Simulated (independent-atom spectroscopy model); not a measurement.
Calculated for a thin film: kinematic factor at the mean atomic weight, Rutherford cross section in the laboratory frame with L'Ecuyer screening, area = atoms × cross section. Energy loss, isotope splitting and nuclear resonances are left out, resolution is ideal, and atoms about as light as the ion give no peak. Conditions: 2 MeV ⁴He ions, scattering angle 170°.

**Question.** Which composition gives this spectrum?

```tsv
energy (keV)	relative intensity
856	7.6
1034	3.5
1801	100.0
```

In this model the signal per atom, relative to the largest, is 0.0189 for the peak at 856, 0.0348 for the peak at 1034, 1.00 for the peak at 1801.

A. EuMgF₄
B. Eu₂Mg₂F₃
C. Eu₂Mg₃F₆
D. Eu₂Mg₂F₅

**Answer.** A. Assignments: 856 F, 1034 Mg, 1801 Eu. Intensity over signal per atom gives F 7.6/0.0189 ≈ 400, Mg 3.5/0.0348 ≈ 100, Eu 100.0/1.00 ≈ 100, in the ratio 4 : 1 : 1.
